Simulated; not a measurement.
# Property card for Hf₄Co₄Si₇

Hf4Co4Si7:
```
CELL_PARAMETERS angstrom
     -6.38830     6.38830     2.50075
      6.38830    -6.38830     2.50075
      6.38830     6.38830    -2.50075
ATOMIC_POSITIONS crystal
  Hf 0.13755 0.13755 0.27510
  Hf 0.86245 0.86245 0.72490
  Hf 0.13755 0.86245 0.00000
  Hf 0.86245 0.13755 0.00000
  Hf 0.30325 0.50000 0.80325
  Hf 0.69675 0.50000 0.19675
  Hf 0.50000 0.69675 0.19675
  Hf 0.50000 0.30325 0.80325
  Co 0.10208 0.60208 0.20416
  Co 0.89792 0.39792 0.79584
  Co 0.60208 0.39792 0.50000
  Co 0.39792 0.60208 0.50000
  Co 0.39792 0.89792 0.79584
  Co 0.60208 0.10208 0.20416
  Co 0.89792 0.10208 0.50000
  Co 0.10208 0.89792 0.50000
  Si 0.28938 0.28938 0.57876
  Si 0.71062 0.71062 0.42124
  Si 0.28938 0.71062 0.00000
  Si 0.71062 0.28938 0.00000
  Si 0.09208 0.50000 0.59208
  Si 0.90792 0.50000 0.40792
  Si 0.50000 0.90792 0.40792
  Si 0.50000 0.09208 0.59208
  Si 0.25104 0.25104 0.00000
  Si 0.74896 0.74896 0.00000
  Si 0.30278 0.00000 0.30278
  Si 0.69722 0.00000 0.69722
  Si 0.00000 0.69722 0.69722
  Si 0.00000 0.30278 0.30278
```

Space group I4/mmm (No. 139); conventional cell a = 12.777 Å, b = 12.777 Å, c = 5.001 Å, α = 90.00°, β = 90.00°, γ = 90.00°.

Method: DFT-r²SCAN with PAW potentials. The cell and atoms are relaxed at this level. Other levels are named where they apply.

### Cell and energy

- Volume per atom: 13.61 Å³
- Density: 9.33 g/cm³
- Formation energy from the elements (no fitted shifts): -0.74 eV/atom

### Electronic structure

- Electronic character = metallic (no gap)
- Density of states at the Fermi level = 0.33 states/eV per atom (mean over ±0.08 eV)

The first step of the workflow began from a Materials Project structure, measured or hypothetical; the Crystallography Open Database copy checked does not list it. Its standing as an ambient phase is unchecked. The cell was relaxed with r²SCAN under the symmetry of its start; its stability against distortions is not shown here. No spin polarisation was allowed. The references are the lowest solids computed at this level, not always the standard phases. Scalar-relativistic: spin–orbit coupling is off unless named, which matters more the heavier the elements.

Potentials: the later of the program's two PAW sets.
